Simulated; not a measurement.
Structure from Materials Project entry mp-10740 (possibly hypothetical), not relaxed further. The listed cell was then made from it by scaling, straining or moving an atom.

An input for Pa: DFT, r2SCAN, all-electron PAW with datasets made for the crystal, scalar-relativistic.

```yaml
crystal:
  lattice:
    - [0.0, 2.2879698688, 2.2879698688]
    - [2.2879698688, 0.0, 2.2879698688]
    - [2.2879698688, 2.2879698688, 0.0]
  atoms:
    - { symbol: Pa, position: [0.0, 0.0, 0.0] }
kpoints:
  mp_grid: { grid: [13, 13, 13] }
scf:
  occupations: { method: fermi_dirac, width: 0.05 }
hamiltonian:
  xc: r2scan
  pseudopotentials: { kind: all_electron, datasets: crystal }
output:
  forces: true
  stress: true
  eigenvalues: true
  efg: { contact_densities: true }
```

Set-up and iterations as logged by the program (the results part is left out, to be predicted):

```
hamiltonian.pseudopotentials.datasets: crystal makes datasets for this crystal and solves the spheres of its atoms anew in each pass: cutoff 300.0 eV, the density's 2100.0 eV; for an error of 0.50 meV an atom under PBE, 0.5 meV for the cell; an energy difference from a run of another recipe may be off by several times the error for the cell, under r2SCAN by more, where some 0.1 meV an atom stays at smaller errors; Pa in spheres of 1.376 Å, 13 of its electrons in bands
band count auto-derived: 18 (N_el = 13.0; filled up to band 7; 11 by the electrons, moments and atoms)
Engine: dft
Pseudopotentials: kind: all_electron
Pseudopotential: Pa, paw, valence charge 13, recommended cutoff 300 eV (normal), Koelling and Harmon's equation, gaussian nucleus
Functional definition: r2SCAN
  parameter k0 = 0.174
  parameter k1 = 0.065
  parameter a1 = 4.9479
  exchange = r2scan_x(k0 = k0, k1 = k1, a1 = a1)
  correlation = r2scan_c
Crystal: 1 atoms, lattice volume = 23.954 Å³
Basis set: ecut = 300 eV, 283 PW (Γ), exchange–correlation on 75×75×75 points (27 copies of the dense FFT grid, shifted against one another)
Bands: 18, of which v1, the nominal top of the filled ones, is band 7 counted from 1 (6 counted from 0)
Symmetry: 48 space group operations
Space group: Fm-3m (ITA 225), of the structure as read, at distance tolerance 2.9e-5 Å
k-points: 84 of 2197
Non-local potential: Pa, projectors of the file, l = 0: 2, l = 1: 2, l = 2: 1, l = 3: 2
PAW form: soft (Blöchl's): semilocal exchange-correlation on the pseudo side does not see the compensation charge
PAW one-centre angular grid: Pa, 2702 points (default); XC on its mesh's 1799 points in the sphere
Initial density: superposition of atomic densities (neutral atoms: chi_scale 0, normalization atom)
Initial wavefunctions: pseudopotential atomic-orbital guess
Functional: x = r2scan, c = r2scan; τ floored in thin density (d = 2e-4 eV/Å³)
iter 1 solved again at ethr=6.57e-2 eV; its pass at ethr=1.00e-1 eV (dr2=8.54e0 eV) is discarded
SCF iter   1: F=—  HF=-739990.623844 eV  |F-HF|=—  |Δ(HF+E_count)|=         —  Δρ=9.27e-2  dr2=2.45e0  dr2_τ=3.16e-2  ethr=6.57e-2  ⟨swp⟩=2.1  Hψ=7768  notcnv=0
SCF iter   2: F=—  HF=-739989.615136 eV  |F-HF|=—  |Δ(HF+E_count)|=    1.01e0  Δρ=6.14e-2  dr2=1.09e0  dr2_τ=7.38e-3  ethr=1.88e-2  ⟨swp⟩=2.0  Hψ=3024  notcnv=0
iter 3 solved again at ethr=4.82e-4 eV; its pass at ethr=8.39e-3 eV (dr2=6.26e-2 eV) is discarded
SCF iter   3: F=—  HF=-739988.173147 eV  |F-HF|=—  |Δ(HF+E_count)|=    1.44e0  Δρ=9.32e-3  dr2=1.79e-2  dr2_τ=2.32e-2  ethr=4.82e-4  ⟨swp⟩=2.0  Hψ=6901  notcnv=0  defer=1
SCF iter   4: F=—  HF=-739988.153872 eV  |F-HF|=—  |Δ(HF+E_count)|=   1.93e-2  Δρ=1.36e-2  dr2=4.59e-2  dr2_τ=2.33e-2  ethr=1.37e-4  ⟨swp⟩=2.1  Hψ=4136  notcnv=0  defer=1
SCF iter   5: F=—  HF=-739988.165667 eV  |F-HF|=—  |Δ(HF+E_count)|=   1.18e-2  Δρ=1.01e-2  dr2=2.57e-2  dr2_τ=1.68e-2  ethr=1.37e-4  ⟨swp⟩=2.0  Hψ=2781  notcnv=0  defer=1
SCF iter   6: F=—  HF=-739988.214328 eV  |F-HF|=—  |Δ(HF+E_count)|=   4.87e-2  Δρ=8.45e-3  dr2=1.27e-2  dr2_τ=2.20e-6  ethr=1.37e-4  ⟨swp⟩=3.1  Hψ=3712  notcnv=0
SCF iter   7: F=—  HF=-739988.157304 eV  |F-HF|=—  |Δ(HF+E_count)|=   5.70e-2  Δρ=1.61e-3  dr2=4.02e-4  dr2_τ=1.69e-5  ethr=9.76e-5  ⟨swp⟩=3.1  Hψ=3846  notcnv=0
SCF iter   8: F=—  HF=-739988.162870 eV  |F-HF|=—  |Δ(HF+E_count)|=         —  Δρ=4.77e-3  dr2=1.34e-3  dr2_τ=2.72e-4  ethr=3.09e-6  ⟨swp⟩=3.0  Hψ=3435  notcnv=0
Mixer restart at iter 8: flushing history
iteration 8: the lowest order of the open f orbitals that was found in this iteration's bands is taken; no other order was found there
the run starts again with another attempt (closed shells among the bands; 1.35 times the cutoff; recipe a703118d9c64.33.16; cutoff 405.0 eV, the density's 2835.0 eV; 242 passes left). Why: plane waves from the cutoff to 1.5 times it account for -5.6e-3 eV an atom, more than the datasets bear (hamiltonian.pseudopotentials.dataset_attempts: first makes no other)
Basis set: ecut = 405 eV, 459 PW (Γ), exchange–correlation on 90×90×90 points (27 copies of the dense FFT grid, shifted against one another)
iter 1 solved again at ethr=6.57e-2 eV; its pass at ethr=1.00e-1 eV (dr2=8.54e0 eV) is discarded
SCF iter   1: F=—  HF=-739990.625428 eV  |F-HF|=—  |Δ(HF+E_count)|=         —  Δρ=9.26e-2  dr2=2.44e0  dr2_τ=3.19e-2  ethr=6.57e-2  ⟨swp⟩=2.0  Hψ=7794  notcnv=0
SCF iter   2: F=—  HF=-739989.618575 eV  |F-HF|=—  |Δ(HF+E_count)|=    1.01e0  Δρ=6.14e-2  dr2=1.09e0  dr2_τ=6.91e-3  ethr=1.88e-2  ⟨swp⟩=2.0  Hψ=3024  notcnv=0
iter 3 solved again at ethr=4.67e-4 eV; its pass at ethr=8.40e-3 eV (dr2=6.08e-2 eV) is discarded
SCF iter   3: F=—  HF=-739988.177384 eV  |F-HF|=—  |Δ(HF+E_count)|=    1.44e0  Δρ=9.49e-3  dr2=1.86e-2  dr2_τ=2.39e-2  ethr=4.67e-4  ⟨swp⟩=2.0  Hψ=6940  notcnv=0
SCF iter   4: F=—  HF=-739988.161300 eV  |F-HF|=—  |Δ(HF+E_count)|=   1.61e-2  Δρ=1.36e-2  dr2=4.44e-2  dr2_τ=2.51e-2  ethr=1.43e-4  ⟨swp⟩=2.1  Hψ=4133  notcnv=0
SCF iter   5: F=—  HF=-739988.182229 eV  |F-HF|=—  |Δ(HF+E_count)|=   2.09e-2  Δρ=4.17e-3  dr2=2.78e-3  dr2_τ=4.94e-3  ethr=1.43e-4  ⟨swp⟩=3.0  Hψ=3255  notcnv=0
SCF iter   6: F=—  HF=-739988.178354 eV  |F-HF|=—  |Δ(HF+E_count)|=         —  Δρ=6.78e-3  dr2=7.47e-3  dr2_τ=7.20e-4  ethr=2.14e-5  ⟨swp⟩=3.0  Hψ=2654  notcnv=0  defer=1
Mixer restart at iter 6: flushing history
iteration 6: the lowest order of the open f orbitals that was found in this iteration's bands is taken; no other order was found there
SCF iter   7: F=—  HF=-739988.164533 eV  |F-HF|=—  |Δ(HF+E_count)|=   1.38e-2  Δρ=1.53e-3  dr2=1.96e-4  dr2_τ=3.89e-4  ethr=2.14e-5  ⟨swp⟩=3.1  Hψ=3646  notcnv=0
SCF iter   8: F=—  HF=-739988.168345 eV  |F-HF|=—  |Δ(HF+E_count)|=   3.81e-3  Δρ=1.37e-3  dr2=1.80e-4  dr2_τ=5.13e-5  ethr=1.51e-6  ⟨swp⟩=2.2  Hψ=2889  notcnv=0
SCF iter   9: F=—  HF=-739988.167561 eV  |F-HF|=—  |Δ(HF+E_count)|=   7.84e-4  Δρ=9.75e-4  dr2=1.40e-4  dr2_τ=2.18e-5  ethr=1.39e-6  ⟨swp⟩=3.0  Hψ=3128  notcnv=0
SCF iter  10: F=—  HF=-739988.165400 eV  |F-HF|=—  |Δ(HF+E_count)|=   2.16e-3  Δρ=3.82e-4  dr2=1.34e-5  dr2_τ=1.83e-5  ethr=1.08e-6  ⟨swp⟩=3.6  Hψ=3601  notcnv=0
SCF iter  11: F=—  HF=-739988.164751 eV  |F-HF|=—  |Δ(HF+E_count)|=   6.49e-4  Δρ=2.48e-4  dr2=5.10e-6  dr2_τ=2.94e-7  ethr=1.03e-7  ⟨swp⟩=4.0  Hψ=3351  notcnv=0
SCF iter  12: F=—  HF=-739988.164739 eV  |F-HF|=—  |Δ(HF+E_count)|=         —  Δρ=1.21e-4  dr2=3.02e-6  dr2_τ=2.18e-8  ethr=3.92e-8  ⟨swp⟩=4.0  Hψ=3028  notcnv=0
Mixer restart at iter 12: flushing history
SCF iter  13: F=—  HF=-739988.164743 eV  |F-HF|=—  |Δ(HF+E_count)|=   4.30e-6  Δρ=1.01e-4  dr2=2.67e-6  dr2_τ=1.35e-7  ethr=2.32e-8  ⟨swp⟩=3.0  Hψ=2583  notcnv=0
SCF iter  14: F=—  HF=-739988.164743 eV  |F-HF|=—  |Δ(HF+E_count)|=   5.53e-8  Δρ=9.27e-5  dr2=2.38e-6  dr2_τ=6.68e-8  ethr=2.06e-8  ⟨swp⟩=3.0  Hψ=2565  notcnv=0
SCF iter  15: F=—  HF=-739988.164743 eV  |F-HF|=—  |Δ(HF+E_count)|=   5.32e-7  Δρ=1.25e-5  dr2=3.97e-8  dr2_τ=4.82e-10  ethr=1.83e-8  ⟨swp⟩=2.4  Hψ=2148  notcnv=0
SCF iter  16: F=—  HF=-739988.164743 eV  |F-HF|=—  |Δ(HF+E_count)|=   3.84e-9  Δρ=3.78e-6  dr2=2.07e-9  dr2_τ=2.61e-10  ethr=3.05e-10  ⟨swp⟩=3.1  Hψ=2582  notcnv=0
SCF iter  17: F=—  HF=-739988.164743 eV  |F-HF|=—  |Δ(HF+E_count)|=   1.63e-9  Δρ=8.23e-7  dr2=4.36e-11  dr2_τ=1.84e-11  ethr=1.59e-11  ⟨swp⟩=2.8  Hψ=2222  notcnv=0
SCF iter  18: F=-739988.164743 eV  HF=-739988.164743 eV  |F-HF|=0.00e0  |Δ(HF+E_count)|=  2.33e-10  Δρ=2.37e-7  dr2=1.49e-11  dr2_τ=6.06e-13  ethr=1.00e-12  ⟨swp⟩=3.0  Hψ=2351  notcnv=0
```

Semilocal functionals without a Hubbard term describe localised f shells poorly; where the shell is localised, the real material differs.

Q: What pressure will this run report?

A: 5.10 GPa (positive in compression).

Run time: a run of the calculation behind this needed 55 s (wall time) on one thread (processor not recorded). The program was a development build.
